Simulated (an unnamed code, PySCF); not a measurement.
H2AlCl (SMILES [AlH2][Cl]): values from several kinds of calculation

```json
[
 {"quantity": "dipole moment", "value": "1.33 D", "level": "B3LYP/def2-TZVPD, PySCF", "conditions": "[1]"},
 {"quantity": "dipole moment", "value": "1.27 D", "level": "r2SCAN/def2-TZVPD, PySCF", "conditions": "[1]"},
 {"quantity": "highest occupied level", "value": "-8.40 eV", "level": "B3LYP/def2-TZVPD, PySCF", "conditions": "[1]"},
 {"quantity": "highest occupied level", "value": "-7.63 eV", "level": "r2SCAN/def2-TZVPD, PySCF", "conditions": "[1]"},
 {"quantity": "mean static polarisability", "value": "43.0 bohr³", "level": "B3LYP/def2-TZVPD, PySCF", "conditions": "[1]"},
 {"quantity": "mean static polarisability", "value": "42.8 bohr³", "level": "r2SCAN/def2-TZVPD, PySCF", "conditions": "[1]"},
 {"quantity": "orbital gap", "value": "6.50 eV", "level": "B3LYP/def2-TZVPD, PySCF", "conditions": "[1]"},
 {"quantity": "orbital gap", "value": "5.55 eV", "level": "r2SCAN/def2-TZVPD, PySCF", "conditions": "[1]"},
 {"quantity": "atomisation energy", "value": "247.8 kcal/mol", "level": "CCSD(T)/CBS(cc-pV(Q+d)Z,cc-pV(5+d)Z) + [CCSDT(Q) - CCSD(T)]/cc-pV(T+d)Z + [CCSDTQ - CCSDT(Q)]/cc-pV(D+d)Z + core + X2C, the unnamed code", "conditions": "[2]"}
]
```

[1] gas phase, geometry B3LYP-D3(BJ)/def2-TZVP. [2] electronic, to ground-state atoms. No spin-orbit coupling.

Read each number with its level of theory.

The unnamed code is a program for electronic structure.
